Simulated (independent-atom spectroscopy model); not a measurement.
## X-ray reflectivity of Cu / TiSi₂ / GaN

Model calculation of the specular X-ray reflectivity by Parratt recursion with Névot-Croce roughness and Henke factors; no beam divergence or background; θ is the grazing angle of incidence, not 2θ. Photon energy 10000 eV; layers from the top.

```csv
layer,density (g/cm³),thickness (nm),roughness of its top (nm)
Cu,8.4,1.8,0.19
TiSi₂,3.97,24.4,0.11
GaN,6.15,substrate,0.59
```

```
θ (°)  log₁₀ R
 0.08    -0.03
 0.11    -0.04
 0.14    -0.05
 0.17    -0.07
  0.2    -0.10
 0.23    -0.19
 0.26    -0.27
 0.29    -1.26
 0.32    -1.23
 0.35    -1.18
 0.38    -1.57
 0.41    -1.76
 0.44    -1.60
 0.47    -1.69
  0.5    -1.96
 0.53    -2.05
 0.56    -1.95
 0.59    -2.00
 0.62    -2.19
 0.65    -2.31
 0.68    -2.24
 0.71    -2.24
 0.74    -2.38
 0.77    -2.53
  0.8    -2.51
 0.83    -2.48
 0.86    -2.57
 0.89    -2.71
 0.92    -2.76
 0.95    -2.73
 0.98    -2.76
 1.01    -2.88
 1.04    -2.98
 1.07    -2.99
  1.1    -2.98
 1.13    -3.06
 1.16    -3.18
 1.19    -3.24
 1.22    -3.23
 1.25    -3.27
 1.28    -3.38
 1.31    -3.48
 1.34    -3.50
 1.37    -3.52
  1.4    -3.59
 1.43    -3.71
 1.46    -3.79
 1.49    -3.80
 1.52    -3.85
 1.55    -3.96
 1.58    -4.08
 1.61    -4.13
 1.64    -4.16
 1.67    -4.25
  1.7    -4.39
 1.73    -4.49
 1.76    -4.53
 1.79    -4.60
 1.82    -4.74
 1.85    -4.88
```

The reflectivity stays below one half from 0.29° on. Away from its ends the grid shows 6 minima deeper than 0.02 in log₁₀ R, and log₁₀ R is -4.9 at 1.85°.
